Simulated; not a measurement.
Ti₂N (anti-rutile)

```xyz
6
Lattice="4.8613 0.0000 0.0000 0.0000 4.8613 0.0000 0.0000 0.0000 2.9795" Properties=species:S:1:pos:R:3 pbc="T T T"
Ti     3.8744     0.9869     1.4898
Ti     0.9869     3.8744     1.4898
Ti     1.4437     1.4437     0.0000
Ti     3.4176     3.4176     0.0000
N      2.4307     2.4307     1.4898
N      0.0000     0.0000     0.0000
```

The slice is a (-1 1 0) plane (indices of the conventional cell) through the point (0.000, 0.000, 0.000) (fractional), spanned by u = [001] and v = [110] in vectors of this cell: u (2.98 Å) and v (6.87 Å, at 90° to u). It covers one period; positions are fractions (u, v).

These are LDA (plane waves to 420 eV, PAW, scalar-relativistic) values and carry that method's errors. k mesh 10×10×16. Inside the PAW spheres the values are not all-electron values, and peaks at nuclei hang on which shells count as valence. Ti2N is run without spin polarisation. Ti2N was relaxed with its symmetry unable to fall.

Three fields on this plane, each scaled to ten steps between its own extremes (0 low, 9 high; the total valence density on a logarithmic scale, the potential cut 8 eV below its top; x marks points blanked near nuclei; v = 0 in the bottom row):

Map A
```
|xxxx82128xxx|
|xxxx73237xxx|
|xxx9644469xx|
|333346664333|
|xx102676201x|
|xxx2046402xx|
|xxxx02420xxx|
|xxxx01210xxx|
|xxxx02420xxx|
|xxxx17971xxx|
|xxx1xxxxx1xx|
|111xxxxxxx11|
|006xxxxxxx60|
|029xxxxxxx92|
|006xxxxxxx60|
|111xxxxxxx11|
|xxx1xxxxx1xx|
|xxxx17971xxx|
|xxxx02420xxx|
|xxxx01210xxx|
|xxxx02420xxx|
|xxx2046402xx|
|xx102676201x|
|333346664333|
|xxx9644469xx|
|xxxx73237xxx|
|xxxx82128xxx|
|xxxx92029xxx|
```

Map B
```
|xxxx76667xxx|
|xxxx88788xxx|
|xxx8999998xx|
|014689998641|
|xx027999720x|
|xxx0489840xx|
|xxxx06860xxx|
|xxxx06860xxx|
|xxxx06860xxx|
|xxxx16761xxx|
|xxx0xxxxx0xx|
|000xxxxxxx00|
|345xxxxxxx54|
|566xxxxxxx66|
|345xxxxxxx54|
|000xxxxxxx00|
|xxx0xxxxx0xx|
|xxxx16761xxx|
|xxxx06860xxx|
|xxxx06860xxx|
|xxxx06860xxx|
|xxx0489840xx|
|xx027999720x|
|014689998641|
|xxx8999998xx|
|xxxx88788xxx|
|xxxx76667xxx|
|xxxx66566xxx|
```

Map C
```
|xxxx73137xxx|
|xxxx52125xxx|
|xxx6310136xx|
|996310001369|
|xx841000148x|
|xxx8200028xx|
|xxxx40004xxx|
|xxxx51015xxx|
|xxxx63336xxx|
|xxxx77777xxx|
|xxx9xxxxx9xx|
|988xxxxxxx88|
|347xxxxxxx74|
|137xxxxxxx73|
|347xxxxxxx74|
|988xxxxxxx88|
|xxx9xxxxx9xx|
|xxxx77777xxx|
|xxxx63336xxx|
|xxxx51015xxx|
|xxxx40004xxx|
|xxx8200028xx|
|xx841000148x|
|996310001369|
|xxx6310136xx|
|xxxx52125xxx|
|xxxx73137xxx|
|xxxx73137xxx|
```

Problem. Assign the maps to these fields: electron localisation function (ELF); valence electron density; electrostatic potential energy of an electron, from the cell's mean.

Solution. A is the electron localisation function (ELF); B is the electrostatic potential energy of an electron, from the cell's mean; C is the valence electron density.
